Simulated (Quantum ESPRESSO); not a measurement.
```
CELL_PARAMETERS angstrom
      6.07005     0.00000     0.00000
     -3.03503     5.25682     0.00000
      0.00000     0.00000     4.76819
ATOMIC_POSITIONS crystal
  Rb 0.33333 0.66667 0.69402
  Rb 0.66667 0.33333 0.30598
  Hf 0.00000 0.00000 0.00000
  F  0.84161 0.15839 0.77038
  F  0.15839 0.84161 0.22962
  F  0.84161 0.68322 0.77038
  F  0.15839 0.31678 0.22962
  F  0.31678 0.15839 0.77038
  F  0.68322 0.84161 0.22962
```
The cell comes from the Materials Project (a computed structure). It is Rb2HfF6 in P-3m1; whether this form has been observed was not checked. Stability against distortions was not tested. Forces on the atoms reach 0.14 eV/Å at this level. The run has no spin polarisation.

A lattice sum over point charges, one formal value an element (Rb +1, Hf +4, F -1), with no Sternheimer factor, costs far less than a self-consistent run. Taken along the main axis of each site's self-consistent tensor, it gives:

```tsv
site	V along that axis, point charges (a.u.)
Rb (atoms 1, 2)	-0.008
Hf (atom 3)	0.006
F (atoms 4, 5, 6, 7, 8, 9)	0.129
```

How do the values of a PBE PAW density (pw.x of a modified build of Quantum ESPRESSO, JTH datasets) with the all-electron reconstruction of Petrilli and co-workers compare?


```csv
site,"Vzz, PAW (a.u.)",PAW over point charges
Rb,-0.131,17
Hf,0.990,180
F,0.246,1.9
```
  Cores are frozen. Against all-electron runs on small test molecules, this scheme's |Vzz| missed by −6 to +4 % (−29 % in KF) on F. Rb, Hf had no test against all-electron runs. Spin–orbit coupling is left out, a limit on Hf.
